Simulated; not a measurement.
NbGe₂P₄:
```yaml
crystal:
  lattice:
    - [3.62018, 0.00000, 0.00000]
    - [-1.81009, 3.13517, 0.00000]
    - [0.00000, 0.00000, 46.00000]
  atoms:
    - { symbol: P, position: [0.33333, 0.66667, 0.39495] }
    - { symbol: Ge, position: [0.66667, 0.33333, 0.41803] }
    - { symbol: P, position: [0.66667, 0.33333, 0.46877] }
    - { symbol: Nb, position: [0.00000, 0.00000, 0.50000] }
    - { symbol: P, position: [0.66667, 0.33333, 0.53123] }
    - { symbol: Ge, position: [0.66667, 0.33333, 0.58197] }
    - { symbol: P, position: [0.33333, 0.66667, 0.60505] }
```
Free-standing layer in the xy plane with vacuum along z and no interaction between images.

Relaxed with PBE.

All from DFT-PBE with PAW potentials, unless another level is named. Give the electronic character.

metallic.

Give the work function.

5.42 eV.

Next, the gap with spin–orbit coupling?

none.

Space group P-6m2 (MA2Z4 (prismatic core, outer Z over the empty site)-type). The layer was typed in or built on a layer type; whether it exists free-standing was not checked. The PBE relaxation kept the symmetry of its start; whether a distortion lowers the energy is not shown. The workflow began spin-polarised and lost its moments. The cell computed holds one magnetic atom, so no antiferromagnetic order was within reach. Scalar-relativistic: spin–orbit coupling is off unless named, which matters more the heavier the elements.

Potentials: the later of the program's two PAW sets.
